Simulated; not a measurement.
Monolayer Zr2CF2 (M2XT2 MXene (fcc sites)-type, P-3m1 in the vacuum cell, 5 atoms) under equal strain ε along x and y, atoms relaxed, PBE (plane waves, PAW). Strained cells keep size and symmetry, so buckling is not allowed; words on stability below refer to the unstrained layer.

```csv
ε (%),tension xx (N/m)
-4,-9.39
-2,?
0,0.00
2,4.26
4,7.96
```

Question: Fit the shown tensions and predict the withheld one.

Answer: A parabola gives σ = 0.04 + 217.2ε + (-470)ε² N/m, whose slope estimates C11 + C12. At ε = -0.02 that is -4.49 N/m. The run itself gave -4.84 N/m.

The layer was typed in or built on a layer type; whether it exists free-standing was not checked. The PBE relaxation kept the symmetry of its start; its stability against distortions is not shown here. The run is not spin-polarised.

Potentials: the later of the program's two PAW sets.
